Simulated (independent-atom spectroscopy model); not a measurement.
**X-ray reflectivity of Be / Si**

Simulated: specular X-ray reflectivity by Parratt recursion with Névot-Croce roughness and Henke factors; no beam divergence or background; θ is the grazing angle of incidence, not 2θ. Photon energy 6930.3 eV; layers from the top.

```
layer  density (g/cm³)  thickness (nm)  roughness of its top (nm)
   Be             1.69            3.05                       0.71
   Si             2.33       substrate                       0.64
```

| θ (°) | log₁₀ R |
| --- | --- |
| 0.1 | -0.01 |
| 0.15 | -0.01 |
| 0.2 | -0.02 |
| 0.25 | -0.08 |
| 0.3 | -1.02 |
| 0.35 | -1.54 |
| 0.4 | -1.93 |
| 0.45 | -2.27 |
| 0.5 | -2.58 |
| 0.55 | -2.88 |
| 0.6 | -3.18 |
| 0.65 | -3.48 |
| 0.7 | -3.79 |
| 0.75 | -4.11 |
| 0.8 | -4.44 |
| 0.85 | -4.73 |
| 0.9 | -4.90 |
| 0.95 | -4.92 |
| 1 | -4.86 |
| 1.05 | -4.80 |
| 1.1 | -4.76 |
| 1.15 | -4.74 |
| 1.2 | -4.73 |
| 1.25 | -4.75 |
| 1.3 | -4.77 |
| 1.35 | -4.81 |
| 1.4 | -4.86 |
| 1.45 | -4.92 |
| 1.5 | -4.98 |
| 1.55 | -5.06 |
| 1.6 | -5.14 |
| 1.65 | -5.23 |
| 1.7 | -5.33 |
| 1.75 | -5.43 |
| 1.8 | -5.55 |
| 1.85 | -5.67 |
| 1.9 | -5.79 |
| 1.95 | -5.93 |
| 2 | -6.08 |
| 2.05 | -6.24 |
| 2.1 | -6.40 |
| 2.15 | -6.59 |
| 2.2 | -6.79 |
| 2.25 | -7.01 |
| 2.3 | -7.26 |
| 2.35 | -7.54 |
| 2.4 | -7.88 |
| 2.45 | -8.32 |
| 2.5 | -8.97 |

The reflectivity stays below one half from 0.3° on. Away from its ends the grid shows 1 minimum deeper than 0.02 in log₁₀ R, and log₁₀ R is -9.0 at 2.5°.
